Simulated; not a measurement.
TiSiO:
```cif
data_O2Si2Ti2
_chemical_formula_sum 'Ti2 Si2 O2'
_space_group_name_H-M_alt 'P4/nmm :1'
_space_group_IT_number 129
_space_group_name_Hall 'P 4ab 2ab -1ab'
_cell_length_a 3.18609
_cell_length_b 3.18609
_cell_length_c 6.78620
_cell_angle_alpha 90.000
_cell_angle_beta 90.000
_cell_angle_gamma 90.000
loop_
_space_group_symop_operation_xyz
  'x, y, z'
  '-y+1/2, x+1/2, z'
  '-x, -y, z'
  'y+1/2, -x+1/2, z'
  'x+1/2, -y+1/2, -z'
  '-y, -x, -z'
  '-x+1/2, y+1/2, -z'
  'y, x, -z'
  '-x+1/2, -y+1/2, -z'
  'y, -x, -z'
  'x+1/2, y+1/2, -z'
  '-y, x, -z'
  '-x, y, z'
  'y+1/2, x+1/2, z'
  'x, -y, z'
  '-y+1/2, -x+1/2, z'
loop_
_atom_site_label
_atom_site_type_symbol
_atom_site_symmetry_multiplicity
_atom_site_Wyckoff_symbol
_atom_site_fract_x
_atom_site_fract_y
_atom_site_fract_z
_atom_site_occupancy
Ti1 Ti 2 c 0.50000 0.00000 0.31549 1
Si1 Si 2 a 0.00000 0.00000 0.00000 1
O1 O 2 c 0.00000 0.50000 0.38987 1
```

Relaxed at zero pressure with DFT-PBEsol with PAW potentials.

Question: The volume is raised by 9 % and shape and atoms relax at that volume. What pressure results, and how do the axes share the change?

Answer: -12.4 GPa; a 3.2 %, b 3.2 %, c 2.4 %; the energy rises by 43 meV/atom.

Question: Give the new structure.

Answer: 
Space group P4/nmm, origin choice 1 (No. 129); a = b = 3.2873 Å, c = 6.9484 Å, α = β = γ = 90.00°

```json
[
 {"atom": "Ti", "site": "2c", "symmetry": "4mm", "x": "0.5000", "y": "0.0000", "z": "0.3185"},
 {"atom": "Si", "site": "2a", "symmetry": "-4m2", "x": "0.0000", "y": "0.0000", "z": "0.0000"},
 {"atom": "O", "site": "2c", "symmetry": "4mm", "x": "0.0000", "y": "0.5000", "z": "0.3947"}
]
```

The phase is kept; no other phase was compared at this pressure.

The start of the workflow was typed in or built on a structure type; neither database checked (COD, Materials Project) lists it. Its standing as an ambient phase is unchecked. The PBEsol relaxation kept the symmetry of its start; its stability against distortions is not shown here. The workflow began spin-polarised and lost its moments.

Potentials: the earlier of the program's two PAW sets. The files were generated under PBE; for other functionals the program regenerates the frozen cores, and for LDA and PBEsol the local potential too.
